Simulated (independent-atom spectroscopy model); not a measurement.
Calculated: angle-resolved photoelectron peak ratio of a uniform film on a substrate, with effective attenuation lengths from TPP-2M inelastic mean free paths (nominal band gaps) corrected for elastic scattering by the single-scattering albedo, Dirac-Hartree-Slater cross sections, magic-angle geometry in the dipole approximation. Angles are from the surface normal. Film ZnSe (4.97 g/cm³) on GaN (6.15 g/cm³), photon energy 1486.7 eV, peaks Zn 2p3/2 (film) and Ga 2p3/2 (substrate).

Attenuation lengths: 0.899 nm for the film peak in the film, 0.765 nm for the substrate peak in the film and 0.707 nm in the substrate.

**Question.** The model is R = R∞·[1 − exp(−d/(L_f cos θ))]/exp(−d/(L_s cos θ)), with L_f and L_s the lengths of the film and substrate peaks in the film, and R∞ = 0.5295 the ratio of the two bulk signals. How thick is the film?

```
emission angle (°)  film/substrate ratio
                 0                  8.58
                10                  9.00
                20                  10.5
                30                  13.8
                40                  21.7
                45                  29.9
                50                  45.4
                55                  78.5
```

**Answer.** d = 2.2 nm. At normal emission 1 − exp(−d/L_f) = 0.913 and exp(−d/L_s) = 0.0564, which gives R ≈ 8.58.
